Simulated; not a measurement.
Here is the system:

TiAl₃:
Space group I4/mmm (No. 139); a = b = 3.845 Å, c = 8.622 Å, α = β = γ = 90.00°

```csv
atom,site,symmetry,x,y,z
Ti,2a,4/mmm,0.0000,0.0000,0.0000
Al,2b,4/mmm,0.0000,0.0000,0.5000
Al,4d,-4m2,0.0000,0.5000,0.2500
```
(The calculation used a cell of 4 atoms; values per cell refer to that cell.)

This is the PBE-relaxed structure.

**Question.** All from DFT-PBE with PAW potentials, unless another level is named. Give the formation energy from the elements (no fitted shifts).

**Answer.** -0.39 eV/atom.

**Question.** Give the density of states at the Fermi level.

**Answer.** 0.43 states/eV per atom (mean over ±0.08 eV).

The cell was relaxed with PBE under the symmetry of its start; of distortions, only those at the zone centre were tested. No spin polarisation was allowed. Axis ratios of metals converge slowly with the k-mesh, so a and c are less sure than the volume. The references are the lowest solids computed at this level, not always the standard phases.

Potentials: the later of the program's two PAW sets.
